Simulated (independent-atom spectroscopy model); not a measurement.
## X-ray reflectivity of Co / InP

Calculated: specular X-ray reflectivity by Parratt recursion with Névot-Croce roughness and Henke factors; no beam divergence or background; θ is the grazing angle of incidence, not 2θ. Photon energy 8047.8 eV; layers from the top.

```tsv
layer	density (g/cm³)	thickness (nm)	roughness of its top (nm)
Co	8.63	2.75	0.58
InP	4.81	substrate	0.38
```

```
θ (°)  log₁₀ R
  0.1    -0.04
 0.15    -0.06
  0.2    -0.09
 0.25    -0.13
  0.3    -0.34
 0.35    -0.78
  0.4    -1.04
 0.45    -1.24
  0.5    -1.40
 0.55    -1.54
  0.6    -1.68
 0.65    -1.81
  0.7    -1.94
 0.75    -2.06
  0.8    -2.18
 0.85    -2.31
  0.9    -2.43
 0.95    -2.56
    1    -2.70
 1.05    -2.83
  1.1    -2.98
 1.15    -3.12
  1.2    -3.28
 1.25    -3.45
  1.3    -3.63
 1.35    -3.82
  1.4    -4.03
 1.45    -4.26
  1.5    -4.52
 1.55    -4.81
  1.6    -5.14
 1.65    -5.47
  1.7    -5.62
 1.75    -5.53
  1.8    -5.37
 1.85    -5.24
  1.9    -5.15
 1.95    -5.09
    2    -5.06
 2.05    -5.04
```

The reflectivity stays below one half from 0.3° on. Away from its ends the grid shows 1 minimum deeper than 0.02 in log₁₀ R, and log₁₀ R is -5.0 at 2.05°.
